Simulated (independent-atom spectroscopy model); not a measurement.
Line intensities are computed for a thin foil, without absorption or detector efficiency. Only a fixed set of main lines is modelled (Kα, Kβ; from Sc Lℓ, Lη, Lα, Lβ1-4,6,15, Lγ1-3; from Gd Mα and Mβ, which are rough), and Siegbahn partners within 80 eV are merged at their weighted mean. Lines under 0.5 % are left out. Conditions: 300 keV beam, spectrum up to 10 keV.

Question: Every element of the compound shows at least one peak. Which elements are present, and in what ratio?

```
energy (keV)  relative intensity
       0.525               100.0
       0.957                 1.4
       0.984                0.58
       1.037                 2.8
       1.068                 1.1
       1.098                26.9
       1.125                12.3
       1.188                56.6
       1.193                 1.5
       1.219                23.9
       1.291                 3.1
       2.347                69.8
       2.444                36.1
       9.184                 2.4
       9.243                26.5
       9.876                50.8
```

In this model the signal per atom, relative to the largest, is 0.307 for the peak at 0.525, 0.579 for the peak at 1.098, 0.608 for the peak at 1.188, 1.00 for the peak at 2.347.

Answer: Ga₂Ge₄Pb₃O₁₄. Assignments: 0.525 O Kα1,2, 0.957 Ga Lℓ, 0.984 Ga Lη, 1.037 Ge Lℓ, 1.068 Ge Lη, 1.098 Ga Lα1,2, 1.125 Ga Lβ1, 1.188 Ge Lα1,2, 1.193 Ga Lβ3,4, 1.219 Ge Lβ1, 1.291 Ge Lβ3,4, 2.347 Pb Mα1,2, 2.444 Pb Mβ, 9.184 Pb Lℓ, 9.243 Ga Kα1,2, 9.876 Ge Kα1,2. Intensity over signal per atom gives O 100.0/0.307 ≈ 330, Ga 26.9/0.579 ≈ 47, Ge 56.6/0.608 ≈ 93, Pb 69.8/1.00 ≈ 70, in the ratio 14 : 2 : 4 : 3.
